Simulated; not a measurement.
Given:

TeMo:
```cif
data_MoTe
_chemical_formula_sum 'Mo1 Te1'
_space_group_name_H-M_alt 'Pm-3m'
_space_group_IT_number 221
_space_group_name_Hall '-P 4 2 3'
_cell_length_a 3.33518
_cell_length_b 3.33518
_cell_length_c 3.33518
_cell_angle_alpha 90.000
_cell_angle_beta 90.000
_cell_angle_gamma 90.000
loop_
_atom_site_label
_atom_site_type_symbol
_atom_site_symmetry_multiplicity
_atom_site_Wyckoff_symbol
_atom_site_fract_x
_atom_site_fract_y
_atom_site_fract_z
_atom_site_occupancy
Mo1 Mo 1 a 0.00000 0.00000 0.00000 1
Te1 Te 1 b 0.50000 0.50000 0.50000 1
```

This is the PBE-relaxed structure.

Q: All from the unnamed program at the PBE level (PAW), unless another level is named. Estimate the electronic character.

A: metallic (no gap).

Q: Next, the formation energy from the elements (no fitted shifts)?

A: 0.35 eV/atom.

Q: Next, the gap with spin–orbit coupling?

A: none (metallic).

The start of the workflow was typed in or built on a structure type; neither database checked (COD, Materials Project) lists it. Its standing as an ambient phase is unchecked. Symmetry was held in the PBE relaxation; its stability against distortions is not shown here. The run is not spin-polarised. Its formation energy is positive at this level, so the cell may be metastable or incomplete. The references are the lowest solids computed at this level, not always the standard phases. Scalar-relativistic: spin–orbit coupling is off unless named, which matters more the heavier the elements.

Potentials: the earlier of the program's two PAW sets.
